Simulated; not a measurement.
Crystals of one structure type (rock salt), relaxed and computed with r²SCAN in a plane-wave PAW code.

| crystal | a (Å) | gap (eV) | highest Γ mode, no LO–TO term (cm⁻¹) | electron conductivity mass (mₑ) | G_Hill (GPa) | K_Hill (GPa) |
|---|---|---|---|---|---|---|
| MgS | 5.203 | 3.46 | 237 | 0.35 | 57.5 | 79.8 |
| PbS | [?] | [?] | [?] | [?] | [?] | [?] |
| PbSe | 6.178 | 0.66 | 26 | 0.15 | 29.5 | 51.5 |
| TePb | 6.535 | 1.09 | 12 | 0.15 | 26.3 | 42.2 |

Q: Complete the blanks.

A: 
- PbS, a (Å): 5.974
- PbS, gap (eV): 0.69
- PbS, highest Γ mode, no LO–TO term (cm⁻¹): 38
- PbS, electron conductivity mass (mₑ): 0.17
- PbS, G_Hill (GPa): 32.3
- PbS, K_Hill (GPa): 57.9

All cells were relaxed under the symmetry of their starts (and spin orders); stability against distortions was not tested throughout. Scalar-relativistic: spin–orbit coupling is off unless named, which matters more the heavier the elements.

Potentials: the later of the program's two PAW sets.
